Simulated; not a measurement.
## How far is this GaSI from the hull?

Method: DFT PBE, scalar-relativistic, plane waves, PAW. Settings: cutoff 420 eV, Γ-centred meshes spaced at most about 0.3 Å⁻¹ (2π included), Gaussian smearing. No spin polarisation.

Energies over the elements count from the elements' standard structures at the same level, with no fitted energy shifts.

Temperature and zero-point effects are left out. No dispersion correction is applied, so the spacing and binding between layers, chains or molecules are poorly described (GaSI P3m1, GaI3 P2_1/c). Spin–orbit coupling, which can matter for I, is left out. The reference forms of I and S are held partly by dispersion forces, which this level lacks.

The competitors are the elements and 5 reference phases of this chemical system (from databases or known types: Ga2I3, Ga2S3, GaI2, GaI3, GaS), relaxed at the same level; other known phases may be missing.

The candidate was reached from: HfSeS type (P3m1).

```cif
data_structure
_symmetry_space_group_name_H-M 'P3m1'
_symmetry_Int_Tables_number 156
_cell_length_a 3.7508
_cell_length_b 3.7508
_cell_length_c 7.3285
_cell_angle_alpha 90.000
_cell_angle_beta 90.000
_cell_angle_gamma 120.000
_cell_volume 89.29
loop_
_atom_site_label
_atom_site_type_symbol
_atom_site_symmetry_multiplicity
_atom_site_Wyckoff_symbol
_atom_site_fract_x
_atom_site_fract_y
_atom_site_fract_z
_atom_site_occupancy
Ga1 Ga 1 a 0.00000 0.00000 0.04059 1
S1 S 1 b 0.33333 0.66667 0.18968 1
I1 I 1 c 0.66667 0.33333 0.76973 1
```

The lowest competing mixture at this composition:

| phase | space group | source | share of atoms | ΔE_f (eV/atom) |
| --- | --- | --- | --- | --- |
| GaI3 | P2_1/c (No. 14) | COD | 0.4444 | -0.501 |
| Ga2S3 | Cc (No. 9) | COD | 0.5556 | -0.671 |

Task: What are the hull's energy here, the candidate's formation energy and its margin?

Result: The hull lies at -0.595 eV/atom, the weighted sum of the last column. The candidate has -0.420 eV/atom, which is 175 meV/atom above it (176 meV/atom from unrounded values). The candidate matches no cell in the subsets of the Crystallography Open Database and the Materials Project at hand. It is metastable at best. Shaken at random and relaxed again on a coarse mesh it fell by about 83 meV/atom, so it probably isn't a firm minimum.
